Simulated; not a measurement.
**Question.** SrIr$_{2}$ (cubic Laves (MgCu2 type), Fd-3m) is relaxed with the unnamed program at the r²SCAN level (PAW). What lattice parameters of the conventional cell result?

**Answer.** a = 7.697 Å.

The first step of the workflow began from a Materials Project structure, measured or hypothetical; the Crystallography Open Database files this formula in space group No. 227, but the cells were not matched. Whether it is the stable phase at ambient conditions was not checked. The cell was relaxed with r²SCAN under the symmetry of its start; whether a distortion lowers the energy is not shown. No spin polarisation was allowed. Scalar-relativistic: spin–orbit coupling is off unless named, which matters more the heavier the elements.

Potentials: the later of the program's two PAW sets.
